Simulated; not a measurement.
Crystals of one structure type (dhcp (α-La type)), relaxed and computed with plane-wave PAW PBE.

```json
[
 {"crystal": "Mg", "a (Å)": "3.210", "V (Å³/atom)": "23.02", "spin order and moments (μB)": "not spin-polarised"},
 {"crystal": "Co", "a (Å)": "2.495", "V (Å³/atom)": "10.89", "spin order and moments (μB)": "ferromagnetic; net 1.64 per atom; largest site about 1.7"},
 {"crystal": "Tc", "a (Å)": "(withheld)", "V (Å³/atom)": "(withheld)", "spin order and moments (μB)": "not spin-polarised"},
 {"crystal": "La", "a (Å)": "3.764", "V (Å³/atom)": "37.12", "spin order and moments (μB)": "not spin-polarised"},
 {"crystal": "Tl", "a (Å)": "3.537", "V (Å³/atom)": "31.17", "spin order and moments (μB)": "not spin-polarised"}
]
```

### Question
Complete the blanks.

### Answer

- Tc, a (Å): 2.751
- Tc, V (Å³/atom): 14.45

Spin orders computed, not proven ground states: Co, dhcp (α-La type) ferromagnetic. Not the usual ambient phase: Mg, dhcp (α-La type); Co, dhcp (α-La type); Tc, dhcp (α-La type); Tl, dhcp (α-La type). All cells were relaxed under the symmetry of their starts (and spin orders); stability against distortions was not tested throughout. Rows with no word on spin ran without spin polarisation. Spin–orbit coupling is left out wherever it is not named.

Potentials: the later of the program's two PAW sets.
